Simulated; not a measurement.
Data sheet: LiC6 (DFT)

LiC6:
```xyz
7
Lattice="4.3062 0.0000 0.0000 -2.1531 3.7293 0.0000 0.0000 0.0000 3.6749" Properties=species:S:1:pos:R:3 pbc="T T T"
Li     0.0000     0.0000     0.0000
C     -0.7182     1.2440     1.8375
C     -1.4349     2.4852     1.8375
C      2.8697     0.0000     1.8375
C      1.4365     0.0000     1.8375
C      1.4349     2.4852     1.8375
C      0.7182     1.2440     1.8375
```

Space group P6/mmm (No. 191); conventional cell a = 4.3062 Å, b = 4.3062 Å, c = 3.6749 Å, α = 90.00°, β = 90.00°, γ = 120.00°.

Method: DFT-r²SCAN with PAW potentials. The cell and atoms are relaxed at this level. Other levels are named where they apply.

**Cell and energy**

```yaml
volume_per_atom: 8.43 Å³
density: 2.22 g/cm³
Formation energy from the elements (no fitted shifts): -2.5 kJ/mol-atom
```

**Electronic structure**

```yaml
electronic_character: metallic (no gap)
Density of states at the Fermi level: 0.15 states/eV per atom (mean over ±0.08 eV)
```

**Mechanics**

```yaml
Bulk modulus (Birch–Murnaghan fit): 67.6 GPa
Pressure derivative B′: 5.2
Elastic constants (relaxed ions, GPa): C11 = 967, C12 = 145, C13 = 0.3, C33 = 74.8, C44 = 19.0
mechanical_stability: stable (all eigenvalues of C positive)
```

**Phonons**

```yaml
highest_zone_centre_frequency: 1423 cm⁻¹
zone_centre_stability: no imaginary mode at Γ
```

The first step of the workflow began from a Materials Project structure, measured or hypothetical; the Crystallography Open Database copy checked does not list it. Its standing as an ambient phase is unchecked. The r²SCAN relaxation kept the symmetry of its start. As this level gives no gap, shear constants depend on the k-mesh and smearing (Fermi–Dirac, 0.1 eV here). As this level gives no gap, phonon frequencies hold no LO–TO term and depend on the k-mesh and smearing (Fermi–Dirac, 0.1 eV here). The references are the lowest solids computed at this level, not always the standard phases.

Potentials: the earlier of the program's two PAW sets. The files were generated under PBE; for other functionals the program regenerates the frozen cores, and for LDA and PBEsol the local potential too.
